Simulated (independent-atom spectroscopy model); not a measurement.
**X-ray reflectivity of Zr / TiSi₂ / ZrO₂ / ZnSe / GaAs**

Model calculation of the specular X-ray reflectivity by Parratt recursion with Névot-Croce roughness and Henke factors; no beam divergence or background; θ is the grazing angle of incidence, not 2θ. Photon energy 8047.8 eV; layers from the top.

```csv
layer,density (g/cm³),thickness (nm),roughness of its top (nm)
Zr,5.86,2.29,0.48
TiSi₂,4.02,17.5,0.38
ZrO₂,5.06,8.44,0.43
ZnSe,4.88,3.83,0.28
GaAs,5.32,substrate,0.98
```

(θ (°), log₁₀ R): (0.080, -0.01), (0.110, -0.02), (0.140, -0.03), (0.170, -0.03), (0.200, -0.04), (0.230, -0.06), (0.260, -0.09), (0.290, -0.21), (0.320, -0.89), (0.350, -0.96), (0.380, -1.06), (0.410, -1.45), (0.440, -1.88), (0.470, -1.66), (0.500, -1.62), (0.530, -1.82), (0.560, -2.08), (0.590, -2.15), (0.620, -2.18), (0.650, -2.31), (0.680, -2.41), (0.710, -2.37), (0.740, -2.35), (0.770, -2.47), (0.800, -2.72), (0.830, -2.90), (0.860, -2.82), (0.890, -2.75), (0.920, -2.78), (0.950, -2.91), (0.980, -3.06), (1.010, -3.17), (1.040, -3.22), (1.070, -3.26), (1.100, -3.30), (1.130, -3.34), (1.160, -3.37), (1.190, -3.43), (1.220, -3.54), (1.250, -3.70), (1.280, -3.86), (1.310, -3.85), (1.340, -3.77), (1.370, -3.75), (1.400, -3.86), (1.430, -4.10), (1.460, -4.32), (1.490, -4.33), (1.520, -4.26), (1.550, -4.28)

The reflectivity stays below one half from 0.32° on. Away from its ends the grid shows 5 minima deeper than 0.02 in log₁₀ R, and log₁₀ R is -4.3 at 1.55°.
